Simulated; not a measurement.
The start is a generated trial cell of SnO2 in the pyrite structure type. A full variable-cell relaxation at zero pressure is run with PBEsol (plane waves to 420 eV, PAW, scalar-relativistic). The first steps use a coarse 4×4×4 k-mesh.

Input geometry:
```yaml
crystal:
  lattice:
    - [4.86910, 0.00000, 0.00000]
    - [0.00000, 4.86910, 0.00000]
    - [0.00000, 0.00000, 4.86910]
  atoms:
    - { symbol: Sn, position: [0.00000, 0.00000, 0.00000] }
    - { symbol: Sn, position: [0.50000, 0.50000, 0.00000] }
    - { symbol: Sn, position: [0.00000, 0.50000, 0.50000] }
    - { symbol: Sn, position: [0.50000, 0.00000, 0.50000] }
    - { symbol: O, position: [0.38510, 0.38510, 0.38510] }
    - { symbol: O, position: [0.88510, 0.11490, 0.61490] }
    - { symbol: O, position: [0.61490, 0.88510, 0.11490] }
    - { symbol: O, position: [0.11490, 0.61490, 0.88510] }
    - { symbol: O, position: [0.61490, 0.61490, 0.61490] }
    - { symbol: O, position: [0.11490, 0.88510, 0.38510] }
    - { symbol: O, position: [0.38510, 0.11490, 0.88510] }
    - { symbol: O, position: [0.88510, 0.38510, 0.11490] }
```

| Property | Result |
|---|---|
| Initial pressure | +44.0 GPa (positive: the cell is compressed) |
| Largest initial force | 5.24 eV/Å, on O5, O6, O7, O8, O9, O10, O11, O12 (atoms numbered as listed) |
| Outcome | The space group stays Pa-3 (No. 205) (the run could not lower it), with 12 atoms in the primitive cell |
| Energy released | 0.58 eV/atom |
| Shortest distances (start → end) | The closest pairs of elements (up to four, under 3.6 Å), start → end: O–O 1.94 → 2.71 Å; O–Sn 2.04 → 2.09 Å; Sn–Sn 3.44 → 3.61 Å |
| Optimiser moves | 8 |

Final values are on a 5×5×5 k-mesh of the relaxed cell. No spin polarisation in the result.

The run could not lose the symmetry of its start; a randomly shaken copy of 12 atoms returns to this structure.

The first start was generated by placing the elements on the sites of a structure type. Materials Project lists a structure of SnO2 in the same space group, Pa-3 (No. 205); the sites were not compared with it, nor with measured phases. Known forms of SnO2 include space group No. 136.
